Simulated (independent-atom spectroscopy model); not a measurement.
X-ray reflectivity of CdTe / Si

Simulated: specular X-ray reflectivity by Parratt recursion with Névot-Croce roughness and Henke factors; no beam divergence or background; θ is the grazing angle of incidence, not 2θ. Photon energy 6930.3 eV; layers from the top.

| layer | density (g/cm³) | thickness (nm) | roughness of its top (nm) |
| --- | --- | --- | --- |
| CdTe | 5.36 | 6.21 | 0.73 |
| Si | 2.33 | substrate | 1 |

(θ (°), log₁₀ R): (0.100, -0.04), (0.150, -0.06), (0.200, -0.10), (0.250, -0.17), (0.300, -0.50), (0.350, -0.70), (0.400, -0.89), (0.450, -1.09), (0.500, -1.30), (0.550, -1.51), (0.600, -1.74), (0.650, -1.99), (0.700, -2.26), (0.750, -2.56), (0.800, -2.87), (0.850, -3.16), (0.900, -3.38), (0.950, -3.48), (1.000, -3.49), (1.050, -3.48), (1.100, -3.49), (1.150, -3.52), (1.200, -3.58), (1.250, -3.67), (1.300, -3.78), (1.350, -3.91), (1.400, -4.06), (1.450, -4.23), (1.500, -4.41), (1.550, -4.59), (1.600, -4.77), (1.650, -4.93), (1.700, -5.05), (1.750, -5.14), (1.800, -5.20), (1.850, -5.26), (1.900, -5.33), (1.950, -5.40), (2.000, -5.49), (2.050, -5.58)

The reflectivity stays below one half from 0.3° on. Away from its ends the grid shows no minima deeper than 0.02 in log₁₀ R, and log₁₀ R is -5.6 at 2.05°.
